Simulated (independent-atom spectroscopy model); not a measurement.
**X-ray reflectivity of ZnO / Pt / CaF₂ / Al₂O₃**

Calculated: specular X-ray reflectivity by Parratt recursion with Névot-Croce roughness and Henke factors; no beam divergence or background; θ is the grazing angle of incidence, not 2θ. Photon energy 8047.8 eV; layers from the top.

```tsv
layer	density (g/cm³)	thickness (nm)	roughness of its top (nm)
ZnO	4.86	2.53	0.19
Pt	20.25	11	0.84
CaF₂	3.11	14.3	0.83
Al₂O₃	3.95	substrate	0.26
```

| θ (°) | log₁₀ R |
| --- | --- |
| 0.09 | -0.01 |
| 0.13 | -0.01 |
| 0.17 | -0.02 |
| 0.21 | -0.02 |
| 0.25 | -0.03 |
| 0.29 | -0.04 |
| 0.33 | -0.05 |
| 0.37 | -0.06 |
| 0.41 | -0.08 |
| 0.45 | -0.11 |
| 0.49 | -0.15 |
| 0.53 | -0.22 |
| 0.57 | -0.37 |
| 0.61 | -0.70 |
| 0.65 | -1.36 |
| 0.69 | -2.27 |
| 0.73 | -1.80 |
| 0.77 | -1.62 |
| 0.81 | -1.70 |
| 0.85 | -1.98 |
| 0.89 | -2.43 |
| 0.93 | -3.02 |
| 0.97 | -3.64 |
| 1.01 | -3.66 |
| 1.05 | -3.32 |
| 1.09 | -3.07 |
| 1.13 | -2.94 |
| 1.17 | -2.92 |
| 1.21 | -3.02 |
| 1.25 | -3.17 |
| 1.29 | -3.35 |
| 1.33 | -3.69 |
| 1.37 | -4.52 |
| 1.41 | -4.11 |
| 1.45 | -3.59 |
| 1.49 | -3.46 |
| 1.53 | -3.50 |
| 1.57 | -3.58 |
| 1.61 | -3.66 |
| 1.65 | -3.86 |

The reflectivity stays below one half from 0.57° on. Away from its ends the grid shows 3 minima deeper than 0.02 in log₁₀ R, and log₁₀ R is -3.9 at 1.65°. Above the critical angle this step would barely resolve the fastest fringes.
